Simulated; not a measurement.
TiS$_{2}$:
```xyz
3
Lattice="3.4148 0.0000 0.0000 -1.7074 2.9573 0.0000 0.0000 0.0000 5.7889" Properties=species:S:1:pos:R:3 pbc="T T T"
Ti     0.0000     0.0000     0.0000
S      0.0000     1.9716     1.4017
S      1.7074     0.9858     4.3872
```

Relaxed with r²SCAN+D4.

Give the Bader charges and basin volumes of the independent atoms, DFT-r²SCAN+D4 with PAW potentials.



```csv
atom,Bader charge (e),Bader volume (Å³)
Ti1,+1.86,8.6
S2,-0.93,24.9
```

Space group P-3m1 (CdI2 type). Symmetry was held in the r²SCAN+D4 relaxation. The run is not spin-polarised.

Potentials: the later of the program's two PAW sets.
